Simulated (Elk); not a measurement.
## Compton profiles of VW (Cmmm)

```yaml
crystal:
  lattice:
    - [1.54505, -2.21942, 0.00000]
    - [1.54505, 2.21942, 0.00000]
    - [0.00000, 0.00000, 4.27140]
  atoms:
    - { symbol: V, position: [0.00000, 0.00000, 0.00000] }
    - { symbol: W, position: [0.50000, 0.50000, 0.50000] }
```

Computed, not measured; unless marked otherwise by PBEsol, all-electron APW+lo in Elk 11.2.3 with local patches, scalar-relativistic. k mesh 10×10×6, Fermi-Dirac smearing of 0.054 eV, RKmax 7.5. Cell and positions are as listed in the database, not relaxed. This phase needn't be the one found at ambient conditions.

The momentum density of the 41 electrons in bands (cores left out) is summed up to 8 bohr⁻¹ and integrated over planes: J(p) = ∬ ρ(p) d²p⊥, in electrons a cell per bohr⁻¹, impulse approximation, no correlation correction.

Question: What are the directional profiles (Cartesian directions)?

Answer: 

| p (bohr⁻¹) | J[x] | J[y] | J[z] |
| --- | --- | --- | --- |
| 0.00 | 10.313 | 10.836 | 10.851 |
| 0.25 | 10.402 | 10.592 | 10.553 |
| 0.50 | 9.686 | 9.587 | 9.515 |
| 0.75 | 8.651 | 8.236 | 8.231 |
| 1.00 | 6.808 | 6.885 | 6.898 |
| 1.25 | 5.226 | 5.276 | 5.267 |
| 1.50 | 3.992 | 3.840 | 3.901 |
| 1.75 | 2.923 | 2.947 | 2.990 |
| 2.00 | 2.324 | 2.352 | 2.341 |
| 2.25 | 1.929 | 1.906 | 1.916 |
| 2.50 | 1.635 | 1.595 | 1.606 |
| 2.75 | 1.328 | 1.353 | 1.354 |
| 3.00 | 1.170 | 1.172 | 1.181 |
| 3.25 | 1.047 | 1.054 | 1.057 |
| 3.50 | 0.968 | 0.955 | 0.953 |
| 3.75 | 0.869 | 0.867 | 0.871 |
| 4.00 | 0.789 | 0.792 | 0.793 |

Question: How many electrons have |p| along the first direction under 4 bohr⁻¹?

Answer: Twice the area under J[x] is 32.25 (the cutoff trims the planes, and the coarse grid in p adds an error of a per cent or so) of 41; the rest lies at higher momentum, in the tails that orthogonality to the cores and any tightly bound shells give, or beyond the cutoff.

Keep in mind: no spin-orbit coupling on heavy atoms; this read-out of Elk was held against a second program or published values on a few crystals only; momentum cutoff trims the tails of tight shells; anisotropy of a metal carries mesh noise.

The Elk run behind this (2 atoms in its input, one SCF iteration) needed 2.4 min of wall time on one thread of Arm Neoverse V1. Command: `OMP_NUM_THREADS=1 elk`. The host was shared with other jobs.
